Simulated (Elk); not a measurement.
**GdO: levels along high-symmetry lines**

```yaml
crystal:
  lattice:
    - [0.00000, 2.70000, 2.70000]
    - [2.70000, 0.00000, 2.70000]
    - [2.70000, 2.70000, 0.00000]
  atoms:
    - { symbol: Gd, position: [0.00000, 0.00000, 0.00000] }
    - { symbol: O, position: [0.75000, 0.75000, 0.75000] }
```

Atoms are numbered in the order listed.

The cell comes from COD entry 1539084, which wasn't checked; take it as a given geometry.

Semilocal functionals without a Hubbard term describe localised f shells poorly; where the shell is localised, the real material differs.

Runs of this kind can end on a higher state of the open shell or of the magnetic order, so this needn't be the ground state of the method.

No spin–orbit coupling, which matters for the heavy atoms here.

Computed with Elk 11.2.3 with local patches, DFT, PBE, all-electron APW+lo, Dirac cores, scalar-relativistic bands.

Settings: a Γ-centred 11×11×11 k mesh, Fermi–Dirac smearing of 0.0816 eV, R·Kmax = 8 on the mean sphere radius, lmax = 10, spin-polarised from start moments Gd1 up, ending with a cell moment of 6.08 μB; no run of a second program bears this one out, and levels, gaps and moments can depend on Elk's basis and start.

Points in fractions of the reciprocal vectors of this cell: Γ (0, 0, 0), X (-0.5, -0.5, 0), U (-0.375, -0.375, 0.25), K (-0.375, 0, 0.375), L (0, 0, 0.5), W (-0.5, -0.25, 0.25). The path runs Γ–X–U–K–Γ–L–W–X. Energies are in eV from the Fermi level; (×n) counts levels within 4 meV of each other, which need not be degenerate by symmetry.

(1) Metal or insulator at this level of theory?

(2) Tabulate bands 7 to 12 of the spin-down channel, counted from the lowest band of the run, along the path.

## Answers

(1) No gap opens: metallic or semimetallic.

(2) 
```json
{"k (1/Å)": "0.00", "point": "Γ", "band 7": "-5.53", "band 8": "-5.53", "band 9": "-2.23", "band 10": "0.64", "band 11": "0.64", "band 12": "0.66"}
{"k (1/Å)": "0.11", "point": "", "band 7": "-5.51", "band 8": "-5.51", "band 9": "-2.12", "band 10": "0.63", "band 11": "0.64", "band 12": "0.66"}
{"k (1/Å)": "0.22", "point": "", "band 7": "-5.44", "band 8": "-5.44", "band 9": "-1.82", "band 10": "0.62", "band 11": "0.65", "band 12": "0.66"}
{"k (1/Å)": "0.33", "point": "", "band 7": "-5.34", "band 8": "-5.34", "band 9": "-1.39", "band 10": "0.60", "band 11": "0.66", "band 12": "0.67"}
{"k (1/Å)": "0.44", "point": "", "band 7": "-5.21", "band 8": "-5.21", "band 9": "-0.94", "band 10": "0.56", "band 11": "0.67", "band 12": "0.68"}
{"k (1/Å)": "0.55", "point": "", "band 7": "-5.05", "band 8": "-5.05", "band 9": "-0.55", "band 10": "0.50", "band 11": "0.68", "band 12": "0.69"}
{"k (1/Å)": "0.66", "point": "", "band 7": "-4.89", "band 8": "-4.89", "band 9": "-0.32", "band 10": "0.42", "band 11": "0.70", "band 12": "0.70"}
{"k (1/Å)": "0.78", "point": "", "band 7": "-4.72", "band 8": "-4.72", "band 9": "-0.25", "band 10": "0.38", "band 11": "0.71", "band 12": "0.71"}
{"k (1/Å)": "0.89", "point": "", "band 7": "-4.58", "band 8": "-4.58", "band 9": "-0.28", "band 10": "0.37", "band 11": "0.71", "band 12": "0.72"}
{"k (1/Å)": "1.00", "point": "", "band 7": "-4.48", "band 8": "-4.48", "band 9": "-0.32", "band 10": "0.37", "band 11": "0.72", "band 12": "0.72"}
{"k (1/Å)": "1.11", "point": "", "band 7": "-4.42", "band 8": "-4.42", "band 9": "-0.34", "band 10": "0.38", "band 11": "0.72", "band 12": "0.72"}
{"k (1/Å)": "1.16", "point": "X", "band 7": "-4.40", "band 8": "-4.40", "band 9": "-0.34", "band 10": "0.38", "band 11": "0.72", "band 12": "0.72"}
{"k (1/Å)": "1.21", "point": "", "band 7": "-4.41", "band 8": "-4.41", "band 9": "-0.34", "band 10": "0.38", "band 11": "0.72", "band 12": "0.72"}
{"k (1/Å)": "1.32", "point": "", "band 7": "-4.44", "band 8": "-4.44", "band 9": "-0.33", "band 10": "0.39", "band 11": "0.71", "band 12": "0.73"}
{"k (1/Å)": "1.42", "point": "", "band 7": "-4.50", "band 8": "-4.50", "band 9": "-0.33", "band 10": "0.42", "band 11": "0.70", "band 12": "0.73"}
{"k (1/Å)": "1.52", "point": "", "band 7": "-4.58", "band 8": "-4.58", "band 9": "-0.33", "band 10": "0.46", "band 11": "0.67", "band 12": "0.73"}
{"k (1/Å)": "1.57", "point": "U", "band 7": "-4.63", "band 8": "-4.63", "band 9": "-0.32", "band 10": "0.48", "band 11": "0.66", "band 12": "0.73"}
{"k (1/Å)": "1.63", "point": "", "band 7": "-4.70", "band 8": "-4.59", "band 9": "-0.32", "band 10": "0.49", "band 11": "0.65", "band 12": "0.73"}
{"k (1/Å)": "1.74", "point": "", "band 7": "-4.86", "band 8": "-4.54", "band 9": "-0.30", "band 10": "0.51", "band 11": "0.64", "band 12": "0.73"}
{"k (1/Å)": "1.85", "point": "", "band 7": "-5.04", "band 8": "-4.52", "band 9": "-0.27", "band 10": "0.53", "band 11": "0.64", "band 12": "0.73"}
{"k (1/Å)": "1.96", "point": "", "band 7": "-5.12", "band 8": "-4.51", "band 9": "-0.27", "band 10": "0.53", "band 11": "0.64", "band 12": "0.73"}
{"k (1/Å)": "2.07", "point": "", "band 7": "-4.96", "band 8": "-4.53", "band 9": "-0.29", "band 10": "0.52", "band 11": "0.64", "band 12": "0.73"}
{"k (1/Å)": "2.18", "point": "", "band 7": "-4.78", "band 8": "-4.56", "band 9": "-0.31", "band 10": "0.50", "band 11": "0.64", "band 12": "0.73"}
{"k (1/Å)": "2.29", "point": "K", "band 7": "-4.63", "band 8": "-4.63", "band 9": "-0.32", "band 10": "0.48", "band 11": "0.65", "band 12": "0.73"}
{"k (1/Å)": "2.40", "point": "", "band 7": "-4.75", "band 8": "-4.73", "band 9": "-0.29", "band 10": "0.52", "band 11": "0.64", "band 12": "0.73"}
{"k (1/Å)": "2.51", "point": "", "band 7": "-4.90", "band 8": "-4.86", "band 9": "-0.25", "band 10": "0.53", "band 11": "0.68", "band 12": "0.73"}
{"k (1/Å)": "2.62", "point": "", "band 7": "-5.01", "band 8": "-4.97", "band 9": "-0.22", "band 10": "0.53", "band 11": "0.72", "band 12": "0.73"}
{"k (1/Å)": "2.74", "point": "", "band 7": "-5.09", "band 8": "-5.06", "band 9": "-0.25", "band 10": "0.53", "band 11": "0.71", "band 12": "0.73"}
{"k (1/Å)": "2.85", "point": "", "band 7": "-5.19", "band 8": "-5.10", "band 9": "-0.37", "band 10": "0.54", "band 11": "0.70", "band 12": "0.71"}
{"k (1/Å)": "2.96", "point": "", "band 7": "-5.29", "band 8": "-5.16", "band 9": "-0.61", "band 10": "0.56", "band 11": "0.69", "band 12": "0.70"}
{"k (1/Å)": "3.07", "point": "", "band 7": "-5.37", "band 8": "-5.25", "band 9": "-0.97", "band 10": "0.58", "band 11": "0.68", "band 12": "0.68"}
{"k (1/Å)": "3.19", "point": "", "band 7": "-5.44", "band 8": "-5.36", "band 9": "-1.40", "band 10": "0.60", "band 11": "0.66", "band 12": "0.67"}
{"k (1/Å)": "3.30", "point": "", "band 7": "-5.49", "band 8": "-5.44", "band 9": "-1.82", "band 10": "0.62", "band 11": "0.65", "band 12": "0.66"}
{"k (1/Å)": "3.41", "point": "", "band 7": "-5.52", "band 8": "-5.51", "band 9": "-2.12", "band 10": "0.63", "band 11": "0.65", "band 12": "0.65"}
{"k (1/Å)": "3.52", "point": "Γ", "band 7": "-5.53", "band 8": "-5.53", "band 9": "-2.23", "band 10": "0.64", "band 11": "0.64", "band 12": "0.66"}
{"k (1/Å)": "3.63", "point": "", "band 7": "-5.52", "band 8": "-5.52", "band 9": "-2.13", "band 10": "0.63", "band 11": "0.65", "band 12": "0.66"}
{"k (1/Å)": "3.73", "point": "", "band 7": "-5.48", "band 8": "-5.48", "band 9": "-1.86", "band 10": "0.63", "band 11": "0.65", "band 12": "0.66"}
{"k (1/Å)": "3.84", "point": "", "band 7": "-5.42", "band 8": "-5.42", "band 9": "-1.48", "band 10": "0.61", "band 11": "0.66", "band 12": "0.67"}
{"k (1/Å)": "3.95", "point": "", "band 7": "-5.36", "band 8": "-5.36", "band 9": "-1.08", "band 10": "0.60", "band 11": "0.67", "band 12": "0.68"}
{"k (1/Å)": "4.05", "point": "", "band 7": "-5.29", "band 8": "-5.29", "band 9": "-0.74", "band 10": "0.58", "band 11": "0.68", "band 12": "0.69"}
{"k (1/Å)": "4.16", "point": "", "band 7": "-5.23", "band 8": "-5.23", "band 9": "-0.49", "band 10": "0.56", "band 11": "0.69", "band 12": "0.70"}
{"k (1/Å)": "4.26", "point": "", "band 7": "-5.17", "band 8": "-5.17", "band 9": "-0.33", "band 10": "0.54", "band 11": "0.71", "band 12": "0.72"}
{"k (1/Å)": "4.37", "point": "", "band 7": "-5.13", "band 8": "-5.13", "band 9": "-0.24", "band 10": "0.53", "band 11": "0.72", "band 12": "0.73"}
{"k (1/Å)": "4.48", "point": "", "band 7": "-5.12", "band 8": "-5.12", "band 9": "-0.19", "band 10": "0.52", "band 11": "0.72", "band 12": "0.73"}
{"k (1/Å)": "4.53", "point": "L", "band 7": "-5.11", "band 8": "-5.11", "band 9": "-0.19", "band 10": "0.52", "band 11": "0.72", "band 12": "0.73"}
{"k (1/Å)": "4.58", "point": "", "band 7": "-5.11", "band 8": "-5.10", "band 9": "-0.19", "band 10": "0.52", "band 11": "0.73", "band 12": "0.73"}
{"k (1/Å)": "4.69", "point": "", "band 7": "-5.09", "band 8": "-5.03", "band 9": "-0.18", "band 10": "0.52", "band 11": "0.73", "band 12": "0.73"}
{"k (1/Å)": "4.80", "point": "", "band 7": "-5.08", "band 8": "-4.93", "band 9": "-0.18", "band 10": "0.52", "band 11": "0.72", "band 12": "0.73"}
{"k (1/Å)": "4.91", "point": "", "band 7": "-5.08", "band 8": "-4.79", "band 9": "-0.19", "band 10": "0.53", "band 11": "0.70", "band 12": "0.73"}
{"k (1/Å)": "5.02", "point": "", "band 7": "-5.10", "band 8": "-4.64", "band 9": "-0.22", "band 10": "0.53", "band 11": "0.67", "band 12": "0.73"}
{"k (1/Å)": "5.13", "point": "", "band 7": "-5.13", "band 8": "-4.52", "band 9": "-0.26", "band 10": "0.53", "band 11": "0.64", "band 12": "0.73"}
{"k (1/Å)": "5.24", "point": "", "band 7": "-5.14", "band 8": "-4.44", "band 9": "-0.29", "band 10": "0.53", "band 11": "0.62", "band 12": "0.73"}
{"k (1/Å)": "5.35", "point": "W", "band 7": "-5.15", "band 8": "-4.42", "band 9": "-0.30", "band 10": "0.53", "band 11": "0.62", "band 12": "0.73"}
{"k (1/Å)": "5.46", "point": "", "band 7": "-4.97", "band 8": "-4.42", "band 9": "-0.30", "band 10": "0.50", "band 11": "0.64", "band 12": "0.73"}
{"k (1/Å)": "5.56", "point": "", "band 7": "-4.77", "band 8": "-4.41", "band 9": "-0.31", "band 10": "0.46", "band 11": "0.67", "band 12": "0.73"}
{"k (1/Å)": "5.67", "point": "", "band 7": "-4.60", "band 8": "-4.41", "band 9": "-0.32", "band 10": "0.42", "band 11": "0.70", "band 12": "0.73"}
{"k (1/Å)": "5.78", "point": "", "band 7": "-4.48", "band 8": "-4.41", "band 9": "-0.33", "band 10": "0.39", "band 11": "0.71", "band 12": "0.73"}
{"k (1/Å)": "5.88", "point": "", "band 7": "-4.42", "band 8": "-4.41", "band 9": "-0.34", "band 10": "0.38", "band 11": "0.72", "band 12": "0.72"}
{"k (1/Å)": "5.93", "point": "X", "band 7": "-4.40", "band 8": "-4.40", "band 9": "-0.34", "band 10": "0.38", "band 11": "0.72", "band 12": "0.72"}
```

The Elk run behind this (2 atoms in its input) took 5.8 min of wall time on one thread of Arm Neoverse V2. The command was `OMP_NUM_THREADS=1 elk`. The host was shared, so the time is rough.
